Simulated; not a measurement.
**A plane-wave run on YbBi2ClO4**

Input file of the program:

```yaml
crystal:
  lattice:
    - [3.853111, 0.0, 0.0]
    - [0.0, 3.853111, 0.0]
    - [0.0, 0.0, 8.871511]
  atoms:
    - { symbol: O, position: [0.5, 0.0, 0.839] }
    - { symbol: O, position: [0.0, 0.5, 0.839] }
    - { symbol: O, position: [0.5, 0.0, 0.161] }
    - { symbol: O, position: [0.0, 0.5, 0.161] }
    - { symbol: Yb, position: [0.0, 0.0, 0.0] }
    - { symbol: Cl, position: [0.0, 0.0, 0.5] }
    - { symbol: Bi, position: [0.5, 0.5, 0.7166] }
    - { symbol: Bi, position: [0.5, 0.5, 0.2834] }
kpoints:
  mp_grid: { grid: [6, 6, 3], shift: [0, 0, 0] }
  band_path:
    path:
      - [0.0, 0.0, 0.0]
      - [0.0, 0.5, 0.0]
      - [0.5, 0.5, 0.0]
      - [0.0, 0.0, 0.0]
      - [0.0, 0.0, 0.5]
      - [0.0, 0.5, 0.5]
      - [0.5, 0.5, 0.5]
      - [0.0, 0.0, 0.5]
      - [0.0, 0.5, 0.0]
      - [0.0, 0.5, 0.5]
      - [0.5, 0.5, 0.0]
    npoints: 6
magnetization:
  spin_polarized: false
scf:
  occupations: { method: fermi_dirac }
  lower_state_search: "off"
  max_iter: 200
hamiltonian:
  pseudopotentials: { kind: paw }
  xc: r2scan
basis:
  ecutwfc: 500
  fft_grid_basis: typed
output:
  forces: true
  stress: true
  eigenvalues: true
  bader: true
  populations: true
  elf: true
  write_potential: true
  volumetric_format: npy
  dos:
    e_range: [-12, 8]
    de: 0.05
    projected: { site_lists: { Bi: [Bi], Cl: [Cl], O: [O], Yb: [Yb] } }
checkpoint:
  read: saved_state
```

The saved state is an earlier solution for the same cell, perhaps on another mesh. 

Excerpt of what it printed:

```
Yb: projections on atomic orbitals take those of the free atom [Kr 4d10] 4f14 5s2 5p6 5d0 6s2, of charge +0.00 (hamiltonian.pseudopotentials.projection_atoms); the dataset's partial waves leave at most 1.5e-4 of an orbital's norm unspanned inside its sphere
Pseudopotentials: kind: paw
Pseudopotential: O, paw, valence charge 6, recommended cutoff 500 eV (meta_gga), O.paw
Pseudopotential: Yb, paw, valence charge 24, recommended cutoff 500 eV (meta_gga), Yb.paw
Pseudopotential: Cl, paw, valence charge 7, recommended cutoff 500 eV (meta_gga), Cl.paw
Pseudopotential: Bi, paw, valence charge 15, recommended cutoff 500 eV (meta_gga), Bi.paw
Functional definition: r2SCAN
  exchange = r2scan_x(k0 = k0, k1 = k1, a1 = a1)
  correlation = r2scan_c
Crystal: 8 atoms, lattice volume = 131.711 Å³
Basis set: ecut = 500 eV, 3333 PW (Γ), exchange–correlation on 120×120×288 points (64 copies of the dense FFT grid, shifted against one another)
Bands: 51, of which v1, the nominal top of the filled ones, is band 43 counted from 1 (42 counted from 0)
Symmetry: 16 space group operations
Space group: P4/mmm (ITA 123), of the structure as read, at distance tolerance 5.1e-5 Å
k-points: 20 of 108
Initial density: read from a saved state, or passed on in memory by an earlier SCF of this step, an earlier step, the calling program or the single point that the run made first
Functional: x = r2scan, c = r2scan; τ floored in thin density (d = 2e-4 eV/Å³)
SCF iter   1: F=-41991.6013 eV  Δρ=2.36e-3  dr2=1.26e-2  dr2_τ=1.16e-3
SCF iter   2: F=-41991.6024 eV  Δρ=2.51e-3  dr2=8.81e-3  dr2_τ=1.50e-4
SCF iter   3: F=-41991.6123 eV  Δρ=7.12e-4  dr2=6.40e-4  dr2_τ=3.95e-5
SCF iter   4: F=-41991.6107 eV  Δρ=1.09e-3  dr2=1.58e-3  dr2_τ=4.55e-6
SCF iter   5: F=-41991.6126 eV  Δρ=4.32e-4  dr2=2.47e-4  dr2_τ=1.49e-6
SCF iter   6: F=-41991.6127 eV  Δρ=2.82e-4  dr2=1.07e-4  dr2_τ=1.10e-6
SCF iter   7: F=-41991.6129 eV  Δρ=6.76e-5  dr2=4.99e-6  dr2_τ=3.21e-7
SCF iter   8: F=-41991.6128 eV  Δρ=1.61e-5  dr2=1.57e-7  dr2_τ=4.15e-8
SCF iter   9: F=-41991.6128 eV  Δρ=3.83e-6  dr2=9.80e-9  dr2_τ=8.85e-10
Free energy (F): -41991.6128 eV
Harris-Foulkes:  -41991.6128 eV  (|F-HF|=5.01e-8)
Internal energy: -41991.3862 eV  (E = F + TS)
E sigma→0 (E₀):  -41991.4995 eV
Entropy (-TS):   -0.2266 eV (-28.325 meV/atom)
Fermi energy:    9.5848 eV
--- Forces (eV/Å), atoms counted from 1 ---
  atom   1  O      0.0000     0.0000     0.6598
  atom   2  O      0.0000     0.0000     0.6598
  atom   3  O      0.0000     0.0000    -0.6598
  atom   4  O      0.0000     0.0000    -0.6598
  atom   5  Yb     0.0000     0.0000     0.0000
  atom   6  Cl     0.0000     0.0000     0.0000
  atom   7  Bi     0.0000     0.0000    -0.1579
  atom   8  Bi     0.0000     0.0000     0.1579
--- Stress (GPa, compression-positive) ---
       -0.6035       0.0000       0.0000
        0.0000      -0.6035       0.0000
        0.0000       0.0000      -1.3122
  P = ⅓ Tr σ = -0.8397 GPa (-8.397 kbar)
```

Total energies depend on the potentials used, so only differences within one code and one set of settings carry meaning.

Origin: a known structure type with other elements, at an estimated volume, so it need not be a known compound. Caveats: no spin polarisation, so a magnetic state may lie lower; f levels without a U or exact exchange are poorly placed.

The run behind this (8 atoms in its input) needed 1.8 min of wall time on one thread (processor not recorded). The program was a development build.
